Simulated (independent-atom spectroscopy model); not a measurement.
X-ray reflectivity of CoSi₂ / AlAs / GaN

Model calculation of the specular X-ray reflectivity by Parratt recursion with Névot-Croce roughness and Henke factors; no beam divergence or background; θ is the grazing angle of incidence, not 2θ. Photon energy 8047.8 eV; layers from the top.

```tsv
layer	density (g/cm³)	thickness (nm)	roughness of its top (nm)
CoSi₂	4.3	6.19	0.32
AlAs	3.51	5.55	0.46
GaN	6.15	substrate	0.48
```

(θ (°), log₁₀ R): (0.100, -0.02), (0.150, -0.04), (0.200, -0.06), (0.250, -0.10), (0.300, -0.22), (0.350, -1.04), (0.400, -1.03), (0.450, -1.20), (0.500, -1.51), (0.550, -1.98), (0.600, -2.70), (0.650, -3.28), (0.700, -2.83), (0.750, -2.66), (0.800, -2.71), (0.850, -2.93), (0.900, -3.36), (0.950, -3.89), (1.000, -3.68), (1.050, -3.35), (1.100, -3.22), (1.150, -3.24), (1.200, -3.38), (1.250, -3.67), (1.300, -4.13), (1.350, -4.66), (1.400, -4.43), (1.450, -4.14), (1.500, -4.05), (1.550, -4.12), (1.600, -4.32), (1.650, -4.64), (1.700, -4.86), (1.750, -4.69), (1.800, -4.49), (1.850, -4.41), (1.900, -4.44), (1.950, -4.59), (2.000, -4.86), (2.050, -5.25)

The reflectivity stays below one half from 0.35° on. Away from its ends the grid shows 4 minima deeper than 0.02 in log₁₀ R, and log₁₀ R is -5.3 at 2.05°.
